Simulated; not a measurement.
This cell of SnSe (space group Cmcm) is off equilibrium:

```
CELL_PARAMETERS angstrom
      2.14439    -5.95323     0.00000
      2.14439     5.95323     0.00000
      0.00000     0.00000     4.26851
ATOMIC_POSITIONS crystal
  Sn 0.12773 0.87227 0.75000
  Sn 0.87227 0.12773 0.25000
  Se 0.35443 0.64557 0.75000
  Se 0.64557 0.35443 0.25000
```

These are r2SCAN+rVV10 (plane waves to 500 eV, PAW, scalar-relativistic) values and carry that method's errors. k mesh 8×8×8 (Γ-centred), Fermi-Dirac smearing 0.05 eV. The energy includes the smearing's −TS. Stress and pressure are positive under compression. SnSe was relaxed with its symmetry unable to fall. This is one of several known forms of SnSe; the measured ambient cells at hand have space group No. 62.

### Question
What is the stress tensor (GPa)?

### Answer
```
  -1.29     0.00     0.00
   0.00    -0.64     0.00
   0.00     0.00    -1.21
```
The pressure, a third of the trace, is -1.05 GPa.

### Question
It is the relaxed cell scaled evenly to V/V₀ = 1.030, atoms relaxed where free. What is its energy relative to the relaxed cell?

### Answer
2.7 meV/atom.

(Under strain, the slope of the energy per volume gives the stress and its curvature an elastic modulus.)
